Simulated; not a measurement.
Data:

CrO₂:
```
CrO2
1.0
    4.44434     0.00000     0.00000
    0.00000     4.44434     0.00000
    0.00000     0.00000     2.92150
Cr O
2 4
Direct
  0.00000   0.00000   0.50000
  0.50000   0.50000   0.00000
  0.19635   0.19635   0.00000
  0.80365   0.80365   0.00000
  0.30365   0.69635   0.50000
  0.69635   0.30365   0.50000
```
The run is spin-polarised.

This is the PBE-relaxed structure.

Q: All from PBE (plane waves, PAW), unless another level is named. Estimate the magnetic order.

A: ferromagnetic.

Space group P4_2/mnm (rutile). The cell was relaxed with PBE under the symmetry of its start. Spin order of the final state: ferromagnetic, chosen from 5 collinear starts compared on coarse meshes (ties went to the first, and starts can fall back to one state), not a proven ground state. Textbook magnetic order: ferromagnetic. No Hubbard U is applied.

Potentials: the later of the program's two PAW sets.
